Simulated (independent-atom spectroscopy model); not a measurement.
Er₂CoSi₂: X-ray fluorescence

Material: Er₂CoSi₂, density 8.138 g/cm³ (from a cell in the Crystallography Open Database). Calculated with the Sherman equation for a thick sample under monochromatic light: primary fluorescence only, ideal detector. Only a fixed set of main lines is modelled (Kα, Kβ; from Sc Lℓ, Lη, Lα, Lβ1-4,6,15, Lγ1-3; from Gd Mα and Mβ, which are rough), and Siegbahn partners within 80 eV are merged at their weighted mean. Lines under 1 keV or 0.3 % are left out.

Conditions: 17.479 keV photons, incidence 90°, take-off 30° from the surface.

```
energy (keV)  assignment  relative intensity  depth (μm)
       1.405    Er Mα1,2                 1.4        0.36
       6.151       Er Lℓ                 3.3         2.4
       6.925    Co Kα1,2                43.1         3.2
       6.944    Er Lα1,2               100.0         3.2
       7.058       Er Lη                 1.7         3.3
       7.649    Co Kβ1,3                 7.2         3.9
       7.745      Er Lβ4                12.0         3.2
       7.811      Er Lβ1                63.5         3.2
       7.909      Er Lβ6                 1.1         3.3
       7.939      Er Lβ3                17.1         3.4
       8.189   Er Lβ2,15                19.0         3.6
       9.088      Er Lγ1                 8.4         2.4
       9.412    Er Lγ2,3                 4.5         2.1
```

The depth is the 1/e sampling depth of each line in this geometry.

No peak is listed for Si: its lines are not excited, lie outside the range or fall under the cut.
